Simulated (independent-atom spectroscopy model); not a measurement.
X-ray fluorescence of Rb₂Pr₂MgW₄O₁₆

Material: Rb₂Pr₂MgW₄O₁₆, density 6.659 g/cm³ (from a DFT-relaxed cell). Simulated primary fluorescence of a thick homogeneous sample (Sherman equation, xraylib cascade cross sections); no secondary enhancement or detector response. Only a fixed set of main lines is modelled (Kα, Kβ; from Sc Lℓ, Lη, Lα, Lβ1-4,6,15, Lγ1-3; from Gd Mα and Mβ, which are rough), and Siegbahn partners within 80 eV are merged at their weighted mean. Lines under 1 keV or 0.3 % are left out.

Conditions: 8.048 keV photons, incidence 45°, take-off 45° from the surface.

```
energy (keV)  assignment  relative intensity  depth (μm)
       1.694    Rb Lα1,2                 1.2        0.55
       1.752      Rb Lβ1                0.61        0.59
       1.773     W Mα1,2                 7.0        0.60
       1.834        W Mβ                 1.8        0.47
       4.453       Pr Lℓ                 3.2         1.5
       4.929       Pr Lη                 1.4         1.8
       5.031    Pr Lα1,2               100.0         1.9
       5.489      Pr Lβ1                63.2         2.2
       5.497      Pr Lβ4                 7.1         2.2
       5.593      Pr Lβ3                11.1         2.3
       5.660      Pr Lβ6                 1.1         2.3
       5.851   Pr Lβ2,15                20.9         2.4
       6.327      Pr Lγ1                11.5         2.4
       6.610    Pr Lγ2,3                 4.6         2.4
```

The depth is the 1/e sampling depth of each line in this geometry.

No peak is listed for Mg, O: its lines are not excited, lie outside the range or fall under the cut.
